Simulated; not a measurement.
Q: Free-standing sheets of C, γ-graphyne-type layer and MoAs4Ge2, MA2Z4 (prismatic core, outer Z over the empty site)-type layer are relaxed with plane-wave PAW r²SCAN+D4. Aligned at the vacuum level, what band offsets and what type of junction result?

A: C: VBM -5.35, CBM -4.78 eV; MoAs4Ge2: VBM -5.18, CBM -4.59 eV. Valence offset 0.17 eV (MoAs4Ge2 higher), conduction offset 0.19 eV (C lower): type II (staggered).

Mismatch of the primitive lattice constants: 6.849 against 3.647 Å, 87.8 %.

Natural alignment of Kohn–Sham levels: no interface dipole, strain or quasiparticle shift.

All cells were relaxed under the symmetry of their starts (and spin orders); stability against distortions was not tested throughout. Rows with no word on spin ran without spin polarisation. Spin–orbit coupling is left out wherever it is not named. Constructed layers (a layer type filled with these elements): C, γ-graphyne-type layer; MoAs4Ge2, MA2Z4 (prismatic core, outer Z over the empty site)-type layer.

Potentials: the later of the program's two PAW sets.

Edges and masses are those of Kohn–Sham bands, whose gap is no quasiparticle gap.
